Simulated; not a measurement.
MoSe2 in space group P6_3/mmc (No. 194; Mo on 2c, Se on 4f) at seven volumes, the unnamed program at the PBE+D3(BJ) level (PAW), shape and atoms relaxed at each. One row is withheld.

| V (Å³/atom) | P (GPa) | gap on the k-mesh (eV) |
|---|---|---|
| 17.951 | 6.91 | 0.44 |
| 18.542 | 3.97 | 0.55 |
| 19.134 | 1.69 | 0.66 |
| 19.726 | 0.00 | 0.76 |
| 20.318 | -1.16 | 0.87 |
| 20.910 | -1.92 | 0.99 |
| 21.501 | ? | ? |

Fit the shown pressures and predict the withheld one.

P = (3/2)B₀(x^(7/2) − x^(5/2))[1 + (3/4)(B′ − 4)(x − 1)] with x = (V₀/V)^(2/3). Least squares on the six rows gives V₀ = 19.740 Å³/atom, B₀ = 46.1 GPa, B′ = 10.31. At V = 21.501, x = 0.9446 and P = -2.45 GPa. The run itself gave -2.32 GPa.

Do the same for the gap.

A parabola in y = ln(V/V₀) gives E_g = 0.77 + (3.7)y + (3)y² eV; at y = 0.0855 that is 1.10 eV. The run gave 1.10 eV.

The PBE+D3(BJ) relaxation kept the symmetry of its start. The run is not spin-polarised. Scalar-relativistic: spin–orbit coupling is off unless named, which matters more the heavier the elements.

Potentials: the earlier of the program's two PAW sets.
